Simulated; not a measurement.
Given:

GaN:
```cif
data_GaN
_chemical_formula_sum 'Ga1 N1'
_space_group_name_H-M_alt 'P 1'
_space_group_IT_number 1
_cell_length_a 2.98366
_cell_length_b 2.98366
_cell_length_c 2.98366
_cell_angle_alpha 60.000
_cell_angle_beta 60.000
_cell_angle_gamma 60.000
loop_
_space_group_symop_operation_xyz
  'x, y, z'
loop_
_atom_site_label
_atom_site_type_symbol
_atom_site_fract_x
_atom_site_fract_y
_atom_site_fract_z
_atom_site_occupancy
Ga1 Ga 0.00000 0.00000 0.00000 1
N1 N 0.50000 0.50000 0.50000 1
```

This is the PBEsol-relaxed structure.

**Question.** All from PBEsol in a plane-wave PAW code, unless another level is named. Estimate the static dielectric constant ε0 (ions relaxed, cell fixed).

**Answer.** 55.4.

**Question.** And the electronic dielectric constant ε∞ (DFPT)?

**Answer.** 8.22.

**Question.** Give the Born charges (a third of the trace).

**Answer.** Ga +3.58, N -3.58 e.

Space group Fm-3m (rock salt). This is a known high-pressure phase of the composition, computed here at zero pressure and temperature. Symmetry was held in the PBEsol relaxation; phonons on a q-mesh show no instability. Scalar-relativistic: spin–orbit coupling is off unless named, which matters more the heavier the elements.

Potentials: the later of the program's two PAW sets.
